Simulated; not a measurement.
The relaxed structure here is a generated cell of Ru: the first start was made by placing the elements on the sites of a structure type, and the end was not matched to a known phase here, so it may be hypothetical. Known forms of Ru include space group No. 194.

The end point of a relaxation of Ru. The numbers are results of PBE (plane waves to 420 eV, PAW, scalar-relativistic), not measurements.

```xyz
1
Lattice="-1.6139 1.6139 1.3683 1.6139 -1.6139 1.3683 1.6139 1.6139 -1.3683" Properties=species:S:1:pos:R:3 pbc="T T T"
Ru     0.0000     0.0000     1.3683
```

Determine the symmetry and give the standard cell with its independent sites.

Space group I4/mmm (No. 139); a = b = 3.228 Å, c = 2.737 Å, α = β = γ = 90.00°

| atom | site | symmetry | x | y | z |
|---|---|---|---|---|---|
| Ru | 2b | 4/mmm | 0.0000 | 0.0000 | 0.5000 |

This is the AFLOW prototype A_tI2_139_a (A_a).

Give the shortest distances between elements (the closest pairs, up to four, under 3.6 Å).

Ru–Ru 2.66 Å.

The volume per atom is 14.26 Å³ and the density is 11.77 g/cm³. The band gap comes out as zero (metallic) and the density of states at the Fermi level is about 2.7 states/eV/atom (0.05 eV Fermi–Dirac broadening, 22×22×22 k-mesh).

The run was done without spin polarisation, so magnetism was not tested. A magnetic state may lie lower.

The run could not lose the symmetry of its start: the end is stationary, and may be a saddle point rather than a minimum.

It was reached from a disturbed copy of a Pm-3m (No. 221) cell (simple cubic type), against which it lies -0.58 eV/atom.
